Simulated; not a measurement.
Ti3AlB:
Space group Pm-3m (No. 221); a = 4.2568 Å, b = 4.2568 Å, c = 4.2568 Å, α = 90.00°, β = 90.00°, γ = 90.00°

| atom | site | symmetry | x | y | z |
|---|---|---|---|---|---|
| Al | 1a | m-3m | 0.0000 | 0.0000 | 0.0000 |
| Ti | 3c | 4/mm.m | 0.0000 | 0.5000 | 0.5000 |
| B | 1b | m-3m | 0.5000 | 0.5000 | 0.5000 |

This is the r²SCAN-relaxed structure.

All from the unnamed program at the r²SCAN level (PAW), unless another level is named. Predict the Hill bulk and shear moduli.

137 and 107 GPa.

And the elastic constants (relaxed ions, GPa)?

C11 = 327, C12 = 42.2, C44 = 88.8.

The start of the workflow was typed in or built on a structure type; neither database checked (COD, Materials Project) lists it. Whether it is the stable phase at ambient conditions was not checked. The cell was relaxed with r²SCAN under the symmetry of its start; its stability against distortions is not shown here. The run is not spin-polarised. As this level gives no gap, shear constants depend on the k-mesh and smearing (Fermi–Dirac, 0.1 eV here).

Potentials: the earlier of the program's two PAW sets. The files were generated under PBE; for other functionals the program regenerates the frozen cores, and for LDA and PBEsol the local potential too.
